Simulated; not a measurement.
According to the unnamed program at the r²SCAN level (PAW), EuGe in the orthorhombic phase (Cmcm; Eu on 4c, Ge on 4c) relaxes to a = 4.617 Å, b = 11.163 Å, c = 4.059 Å. Its formation energy from the elements is -0.82 eV/atom, with no fitted shifts.

Electronic character: metallic (no gap). The magnetic state found is ferromagnetic. The net moment is 3.58 μB per atom.

The first step of the workflow began from a Materials Project structure, measured or hypothetical; the Crystallography Open Database copy checked does not list it. Its standing as an ambient phase is unchecked. The r²SCAN relaxation kept the symmetry of its start; its stability against distortions is not shown here. The final state is ferromagnetic, chosen from 2 collinear starts compared on coarse meshes (ties went to the first, and starts can fall back to one state), not a proven ground state. Caveat: open 4f shells can settle in a state that is not the lowest. Other orbital occupations within this spin state were not tried. No Hubbard U is applied. The references are the lowest solids computed at this level, not always the standard phases. Spin–orbit coupling is left out wherever it is not named.

Potentials: the later of the program's two PAW sets.
